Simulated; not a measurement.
**Question.** CuI (wurtzite, space group No. 186) is relaxed with HSE06 in a plane-wave PAW code. What lattice parameters of the conventional cell result?

**Answer.** a = 4.300 Å, c = 7.070 Å.

**Question.** Give the free coordinates with the occupied sites.

**Answer.** In one choice of origin and axes:

```csv
atom,site,symmetry,x,y,z
Cu,2b,3m.,0.3333,0.6667,0.4991
I,2b,3m.,0.3333,0.6667,0.1261
```

**Question.** Is it a metal or does it have a gap at this level?

**Answer.** A gap of 2.64 eV, direct.

Space group P6_3mc (wurtzite). The cell is a constructed one: a structure type filled with these elements; the Crystallography Open Database files this formula in space group No. 186, but the cells were not matched. It is not the phase usual at ambient conditions (space group No. 216). The cell was relaxed with HSE06 under the symmetry of its start; whether a distortion lowers the energy is not shown. The run is not spin-polarised. The hybrid was solved on a coarse mesh, the path and, where they were found, the r²SCAN edge points; its band edges are the extreme levels among these. Scalar-relativistic: spin–orbit coupling is off unless named, which matters more the heavier the elements.

Potentials: the later of the program's two PAW sets.
